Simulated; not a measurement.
Infrared lines of transverse zone-centre modes from plane-wave PAW LDA:

```
ω (cm⁻¹)  relative intensity
--------  ------------------
156                      100
177                      7.3
183                      8.9
220                       37
484                       10
511                      6.1
```

Which of these materials gives this?
A. Mo2N, anti-anatase
B. TiO2, anatase
C. BaTiO3, R3m (Ba on 3a, Ti on 3a, O on 9b)

C, BaTiO3, R3m (Ba on 3a, Ti on 3a, O on 9b)

This is a known low-temperature phase of the composition, computed here at zero pressure and temperature. The cell was relaxed with LDA under the symmetry of its start; of distortions, only those at the zone centre were tested. No spin polarisation was allowed. Spin–orbit coupling is left out wherever it is not named.

Potentials: the earlier of the program's two PAW sets. The files were generated under PBE; for other functionals the program regenerates the frozen cores, and for LDA and PBEsol the local potential too.
